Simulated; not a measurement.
ZnO (rock salt, Fm-3m) at seven volumes, LDA in a plane-wave PAW code, scaled uniformly. One row is withheld.

| V (Å³/atom) | P (GPa) | gap on the k-mesh (eV) |
|---|---|---|
| 8.505 | 24.23 | 1.66 |
| 8.785 | 14.78 | 1.47 |
| 9.065 | 6.79 | 1.30 |
| 9.346 | 0.02 | 1.14 |
| 9.626 | -5.71 | 0.99 |
| 9.906 | ? | ? |
| 10.187 | -14.69 | 0.72 |

Fit the shown pressures and predict the withheld one.

P = (3/2)B₀(x^(7/2) − x^(5/2))[1 + (3/4)(B′ − 4)(x − 1)] with x = (V₀/V)^(2/3). Least squares on the six rows gives V₀ = 9.347 Å³/atom, B₀ = 207 GPa, B′ = 4.53. At V = 9.906, x = 0.9620 and P = -10.54 GPa. The run itself gave -10.57 GPa.

Do the same for the gap.

A parabola in y = ln(V/V₀) gives E_g = 1.14 + (-5.2)y + (4)y² eV; at y = 0.0581 that is 0.85 eV. The run gave 0.85 eV.

This is a known high-pressure phase of the composition, relaxed here at zero pressure and then scaled to the other volumes, all without temperature. The LDA relaxation kept the symmetry of its start; phonons on a q-mesh show no instability.

Potentials: the later of the program's two PAW sets.
